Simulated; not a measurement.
A starting guess for Sc2Al:

```xyz
3
Lattice="-1.9576 1.9576 4.7912 1.9576 -1.9576 4.7912 1.9576 1.9576 -4.7912" Properties=species:S:1:pos:R:3 pbc="T T T"
Al     0.0000     0.0000     0.0000
Sc     0.0000     0.0000     3.2130
Sc     0.0000     0.0000     6.3695
```

**Question.** What pressure and largest force component does PBE (plane waves, PAW) find here?

**Answer.** -6.7 GPa and 0.14 eV/Å.

**Question.** Cell and atoms are relaxed under the start's symmetry. What changes?

**Answer.** The volume shrinks by 13.0 % and the energy changes by -218 meV/atom; space group I4/mmm. Structure at the end of this first relaxation, on a 12×12×12 k-mesh:
```xyz
3
Lattice="-1.5831 1.5831 6.3763 1.5831 -1.5831 6.3763 1.5831 1.5831 -6.3763" Properties=species:S:1:pos:R:3 pbc="T T T"
Al     0.0000     0.0000     0.0000
Sc     0.0000     0.0000     4.4052
Sc     0.0000     0.0000     8.3474
```

A made-up cell: these elements were put on the sites of a structure type; neither database checked (COD, Materials Project) lists it. Its standing as an ambient phase is unchecked. Symmetry was held in the PBE relaxation; its stability against distortions is not shown here. The run is not spin-polarised.

Potentials: the earlier of the program's two PAW sets.
